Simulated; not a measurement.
CdF2:
```xyz
3
Lattice="0.0000 2.7406 2.7406 2.7406 0.0000 2.7406 2.7406 2.7406 0.0000" Properties=species:S:1:pos:R:3 pbc="T T T"
Cd     0.0000     0.0000     0.0000
F      1.3703     1.3703     1.3703
F      4.1109     4.1109     4.1109
```

Relaxed with plane-wave PAW PBE. Indices refer to the conventional cell of Fm-3m, a = b = c = 5.481 Å, α = β = γ = 90.00°.

Simulate the powder diffraction pattern (Fe Kα, λ = 1.93735 Å; lines above 1 %) up to 2θ = 90°.

Simulated powder pattern, Fe Kα, λ = 1.93735 Å (kinematic, ideal powder, no thermal factors, no anomalous dispersion; the 30 strongest lines at most, above 1 %, up to 2θ = 90°):

```csv
2θ (°),d (Å),I/Imax (%),hkl
35.65,3.165,100,(111)
41.40,2.741,21,(200)
59.98,1.938,60,(220)
71.77,1.653,41,(311)
75.50,1.582,5.8,(222)
89.97,1.370,9.8,(400)
```

The PBE relaxation kept the symmetry of its start.

Potentials: the later of the program's two PAW sets.
